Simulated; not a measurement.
ErAl3C3:
```cif
data_C6Al6Er2
_chemical_formula_sum 'Er2 Al6 C6'
_space_group_name_H-M_alt 'P 1'
_space_group_IT_number 1
_cell_length_a 3.40688
_cell_length_b 3.40688
_cell_length_c 17.15017
_cell_angle_alpha 90.000
_cell_angle_beta 90.000
_cell_angle_gamma 120.000
loop_
_space_group_symop_operation_xyz
  'x, y, z'
loop_
_atom_site_label
_atom_site_type_symbol
_atom_site_fract_x
_atom_site_fract_y
_atom_site_fract_z
_atom_site_occupancy
Er1 Er 0.00000 0.00000 0.00000 1
Er2 Er 0.00000 0.00000 0.50000 1
Al1 Al 0.66667 0.33333 0.86686 1
Al2 Al 0.33333 0.66667 0.13314 1
Al3 Al 0.33333 0.66667 0.36686 1
Al4 Al 0.66667 0.33333 0.63314 1
Al5 Al 0.66667 0.33333 0.25000 1
Al6 Al 0.33333 0.66667 0.75000 1
C1 C 0.66667 0.33333 0.40800 1
C2 C 0.33333 0.66667 0.59200 1
C3 C 0.33333 0.66667 0.90800 1
C4 C 0.66667 0.33333 0.09200 1
C5 C 0.66667 0.33333 0.75000 1
C6 C 0.33333 0.66667 0.25000 1
```
The run started spin-polarised and ended ferromagnetic.

This is the r²SCAN-relaxed structure.

### Question
All from r²SCAN (plane waves, PAW), unless another level is named. Give the band gap.

### Answer
0.11 eV (indirect).

### Question
Predict the smallest direct gap on the standard path.

### Answer
1.07 eV.

### Question
And the conduction-band minimum?

### Answer
at M.

### Question
What about the valence-band maximum?

### Answer
at Γ.

Space group P6_3/mmc. The workflow started from a Materials Project entry (that database holds measured and hypothetical structures alike); the Crystallography Open Database copy checked does not list it. Its standing as an ambient phase is unchecked. The cell keeps a stress of up to 0.2 GPa. Symmetry was held in the r²SCAN relaxation; its stability against distortions is not shown here. Spin order of the final state: ferromagnetic, the only order run, not a proven ground state. The 4f shell is in the valence, and the state reached may lie above the lowest one. Other orbital occupations within this spin state were not tried. The 4f state reached breaks the lattice's threefold symmetry, so the M points are not all equivalent, and the band path passes through only one of them. No Hubbard U is applied. Spin–orbit coupling is left out wherever it is not named.

Potentials: the later of the program's two PAW sets.
